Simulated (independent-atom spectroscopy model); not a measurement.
Calculated: angle-resolved photoelectron peak ratio of a uniform film on a substrate, with effective attenuation lengths from TPP-2M inelastic mean free paths (nominal band gaps) corrected for elastic scattering by the single-scattering albedo, Dirac-Hartree-Slater cross sections, magic-angle geometry in the dipole approximation. Angles are from the surface normal. Film Pd (11.17 g/cm³) on InP (4.81 g/cm³), photon energy 1486.7 eV, peaks Pd 3d5/2 (film) and In 3d5/2 (substrate).

Attenuation lengths: 1.25 nm for the film peak in the film, 1.15 nm for the substrate peak in the film and 1.98 nm in the substrate.

Problem. The model is R = R∞·[1 − exp(−d/(L_f cos θ))]/exp(−d/(L_s cos θ)), with L_f and L_s the lengths of the film and substrate peaks in the film, and R∞ = 1.432 the ratio of the two bulk signals. How thick is the film?

```tsv
emission angle (°)	film/substrate ratio
0	13.4
10	13.9
20	15.8
30	20.0
40	29.2
45	38.2
50	54.1
55	85.2
```

Solution. d = 2.7 nm. At normal emission 1 − exp(−d/L_f) = 0.886 and exp(−d/L_s) = 0.0948, which gives R ≈ 13.4.
